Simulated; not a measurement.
## Mg3Pa, relaxed from a TiAl3-type start to space group Immm (read at 0.02 Å)

Computed with an electronic-structure code (plane waves, PAW, 420 eV cutoff): PBE+U (U_eff = 3 eV on Pa 5f), scalar-relativistic, collinear spin, 6×6×6 k-mesh, Gaussian smearing of 0.05 eV; PAW files: the program's generated set soft_2.

```
Pa Mg
1.0
    -2.61141    2.58306    3.71581
     2.61141   -2.58306    3.71581
     2.61141    2.58306   -3.71581
Pa Mg
1 3
Direct
  0.00000 0.00000 0.00000
  0.50000 0.50000 0.00000
  0.75198 0.25198 0.50000
  0.24802 0.74802 0.50000
```

This is a trial structure made by placing the elements on a prototype's sites, so it needn't be the stable form.

Starting moments: Pa 1.1 μB on each such atom, all parallel.

The open shells were started in several ways at this geometry.

**Question.** Which starts reach the lowest state found, and how high do the others end?
- carried from the relaxation
- from atoms, symmetry kept, no search for lower states

**Answer.** 
```tsv
start	above the lowest (meV/atom)	gap on the mesh (eV)	P (GPa)	largest spin moment (μB)	natural occupations	electrons by representation
carried from the relaxation	0.0	metal	-0.1	1.00	Pa1 up: 0.01 0.01 0.01 0.04 0.05 0.05 0.99; Pa1 down: 0.01 0.01 0.01 0.01 0.03 0.03 0.04	1.0 in T1u
from atoms, symmetry kept, no search for lower states	60.0	metal	0.8	1.41	Pa1 up: 0.00 0.01 0.01 0.01 0.03 0.73 0.90; Pa1 down: 0.00 0.01 0.01 0.01 0.02 0.02 0.02	1.6 in T2u
```

1 of 2 starts end within 2 meV/atom of the lowest state.

Representations are the program's labels for the first open shell's part-filled spin channel, by the site's point group or the nearest higher one; shares under 0.25 are left out.

«from atoms, symmetry kept, no search for lower states» was flagged as a possible saddle point

Of the lowest state: With a Hubbard U or exact exchange the result depends on the state in which the open shell ends, and a lower one can't be excluded. Scalar-relativistic only: spin–orbit splittings of the heavy atoms' levels are missing. Site moments are of spin, integrated over atomic spheres. A U this large suits insulating oxides and halides; in metallic or weakly ionic compounds it tends to overlocalise the f shell and to swell the cell, often by several per cent. Moments, order and f weight that it makes in a metal aren't predictions. The k-mesh is coarse, so small energy differences aren't converged.

Cost: 3 of the runs behind this (inputs of 4 atoms) took 26 s to 3.2 min of wall time each, on 2 threads (processor not recorded). The program was a development build.
